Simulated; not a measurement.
Cu:
```xyz
2
Lattice="3.9625 0.0000 0.0000 -1.9812 3.4316 0.0000 0.0000 0.0000 26.0000" Properties=species:S:1:pos:R:3 pbc="T T F"
Cu     0.0000     2.2877    13.0000
Cu     1.9812     1.1439    13.0000
```
Free-standing layer in the xy plane with vacuum along z and no interaction between images.

Relaxed with PBE.

### Question
All from PBE (plane waves, PAW), unless another level is named. Give the electronic character.

### Answer
metallic.

### Question
Predict the work function.

### Answer
4.93 eV.

Space group P6/mmm (flat honeycomb-type). The layer was typed in or built on a layer type; whether it exists free-standing was not checked. It is flat by the symmetry kept. Symmetry was held in the PBE relaxation. At this level the flat layer is dynamically unstable (imaginary phonons). The run is not spin-polarised.

Potentials: the later of the program's two PAW sets.
